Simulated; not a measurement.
Here is the system:

B₂O₃:
```
CELL_PARAMETERS angstrom
      4.34890     0.00000     0.00000
     -2.17445     3.76626     0.00000
      0.00000     0.00000     8.37062
ATOMIC_POSITIONS crystal
  B  0.76769 0.60156 0.77479
  B  0.39844 0.16613 0.10812
  B  0.83387 0.23231 0.44146
  B  0.60156 0.76769 0.22521
  B  0.16613 0.39844 0.89188
  B  0.23231 0.83387 0.55854
  O  0.14697 0.54914 0.46027
  O  0.45086 0.59784 0.79361
  O  0.40216 0.85303 0.12694
  O  0.54914 0.14697 0.53973
  O  0.59784 0.45086 0.20639
  O  0.85303 0.40216 0.87306
  O  0.00000 0.84084 0.66667
  O  0.15916 0.15916 0.00000
  O  0.84084 0.00000 0.33333
```

This is the PBEsol-relaxed structure. x, y and z are the axes in which the lattice vectors are written.

### Question
All from PBEsol (plane waves, PAW), unless another level is named. Estimate the Young's modulus.

### Answer
102 GPa.

### Question
Give the piezoelectric stress constants (proper, relaxed ions, C/m²).

### Answer
e11 = -0.23, e12 = e26 = 0.23, e14 = 0.10, e25 = -0.10.

### Question
And the elastic constants (relaxed ions, GPa)?

### Answer
C11 = 159, C12 = 41.5, C13 = 5.1, C14 = -10.4, C33 = 49.6, C44 = 41.3.

Space group P3_121. The workflow started from a Materials Project entry (that database holds measured and hypothetical structures alike); the Crystallography Open Database files this formula in space group No. 152, but the cells were not matched. Whether it is the stable phase at ambient conditions was not checked. The cell was relaxed with PBEsol under the symmetry of its start; its stability against distortions is not shown here. Signs of piezoelectric constants follow the polarity of the cell as given.

Potentials: the later of the program's two PAW sets.
